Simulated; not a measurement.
YbO: computed property card

YbO:
```yaml
crystal:
  lattice:
    - [0.00000, 2.38538, 2.38538]
    - [2.38538, 0.00000, 2.38538]
    - [2.38538, 2.38538, 0.00000]
  atoms:
    - { symbol: Yb, position: [0.00000, 0.00000, 0.00000] }
    - { symbol: O, position: [0.50000, 0.50000, 0.50000] }
```

Space group Fm-3m (No. 225), rock salt; conventional cell a = 4.771 Å, b = 4.771 Å, c = 4.771 Å, α = 90.00°, β = 90.00°, γ = 90.00°.

Method: r²SCAN (plane waves, PAW). The cell and atoms are relaxed at this level. Other levels are named where they apply.

**Cell and energy**

```json
{
  "volume_per_atom": "13.57 Å³",
  "density": "11.56 g/cm³",
  "Formation energy from the elements (no fitted shifts)": "-3.15 eV/atom"
}
```

**Electronic structure**

```json
{
 "electronic_character": "metallic (no gap)",
 "Density of states at the Fermi level": "0.51 states/eV per atom (mean over ±0.08 eV)",
 "Gap with spin–orbit coupling": "none (metallic)"
}
```

**Magnetism**

```json
{
  "magnetic_order": "non-magnetic (starting moments vanished)"
}
```

**Mechanics**

```json
{
  "Bulk modulus (Birch–Murnaghan fit)": "131 GPa",
  "Pressure derivative B′": "4.8"
}
```

**Charges**

```json
{
 "bader_charges": "Yb +1.52, O -1.52 e"
}
```

The workflow started from an entry of the Crystallography Open Database (COD). Whether it is the stable phase at ambient conditions was not checked. The r²SCAN relaxation kept the symmetry of its start; its stability against distortions is not shown here. The workflow began spin-polarised and lost its moments. This fits divalent Yb, whose 4f shell is full. The cell computed holds one Yb atom, so no antiferromagnetic order was tried. The 4f shell is in the valence. No Hubbard U is applied. The compound may be a true metal, but semilocal functionals without U, or a wrong spin order, can also close a gap. The references are the lowest solids computed at this level, not always the standard phases (solids in place of the gases). Scalar-relativistic: spin–orbit coupling is off unless named, which matters more the heavier the elements.

Potentials: the later of the program's two PAW sets.
